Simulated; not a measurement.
RbPdBr$_{3}$: what symmetry allows forces and stress to be

```xyz
5
Lattice="5.3114 0.0000 -0.1024 0.0000 5.1052 0.0000 -0.1065 0.0000 5.5234" Properties=species:S:1:pos:R:3 pbc="T T T"
Rb    5.3399    0.0000   -0.1723
Pd    2.5337    2.5526    2.6854
Br    2.4255    0.0000    2.7058
Br    5.1582    2.5526    2.5880
Br    2.5487    2.5526    5.5938
```

Level of theory: DFT PBE, scalar-relativistic, plane waves, PAW.

Settings: cutoff 420 eV, Γ-centred mesh 8×8×8 on the computed 5-atom cell, Gaussian smearing of 0.10 eV; no spin polarisation.

This distorted cell has space group Pm, with 2 operations.

Without a calculation: in which directions can each atom feel a force?

A force must be left unchanged by every operation that keeps its atom in place, so it lies in the space that those operations leave fixed. Atoms that the group maps onto each other feel forces of one size.
```
atom site symmetry operations at the site equivalent to atom allowed force (Cartesian)
 Rb1              m                       2                   1  in the plane normal to (0.00, 1.00, 0.00)
 Pd2              m                       2                   2  in the plane normal to (0.00, 1.00, 0.00)
 Br3              m                       2                   3  in the plane normal to (0.00, 1.00, 0.00)
 Br4              m                       2                   4  in the plane normal to (0.00, 1.00, 0.00)
 Br5              m                       2                   5  in the plane normal to (0.00, 1.00, 0.00)
```

That leaves 10 independent force components of 15, tied by 2 conditions that the forces sum to zero, so 8 remain. A relaxation in this cell that keeps the symmetry moves the atoms in these directions alone.

And the stress tensor?

It must be invariant under the point group, which leaves 4 independent components: yz, xy vanish.

Do the computed values obey this?

Yes. Forces (eV/Å):
```
Rb1 -0.048  0.000 -0.003
Pd2 -0.072  0.000  0.300
Br3  0.038  0.000  0.082
Br4  0.163  0.000  0.111
Br5 -0.081  0.000 -0.490
```

Stress (GPa, compression positive, xx yy zz yz xz xy): -0.37 1.62 -1.42 0.00 0.42 0.00. The program imposes the same operations on density, forces and stress, so this confirms the analysis and is no independent test of the calculation.

Timing: the PBE single point behind this (5 atoms in its input) took 28 s of wall time on one thread (processor not recorded). The program was a development build.
